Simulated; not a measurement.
BaHfO3:
```xyz
5
Lattice="4.1772 0.0000 0.0000 0.0000 4.1772 0.0000 0.0000 0.0000 4.1772" Properties=species:S:1:pos:R:3 pbc="T T T"
Ba     0.0000     0.0000     0.0000
Hf     2.0886     2.0886     2.0886
O      0.0000     2.0886     2.0886
O      2.0886     2.0886     0.0000
O      2.0886     0.0000     2.0886
```

Relaxed with r²SCAN.

Task: Give charges and volumes of the independent atoms from Bader basins, r²SCAN in a plane-wave PAW code.

Result: 

| atom | Bader charge (e) | Bader volume (Å³) |
|---|---|---|
| Ba1 | +1.58 | 22.2 |
| Hf2 | +2.68 | 9.8 |
| O3 | -1.42 | 13.6 |

Space group Pm-3m (cubic perovskite). The cell was relaxed with r²SCAN under the symmetry of its start; phonons on a q-mesh show no instability. No spin polarisation was allowed. Scalar-relativistic: spin–orbit coupling is off unless named, which matters more the heavier the elements.

Potentials: the later of the program's two PAW sets.
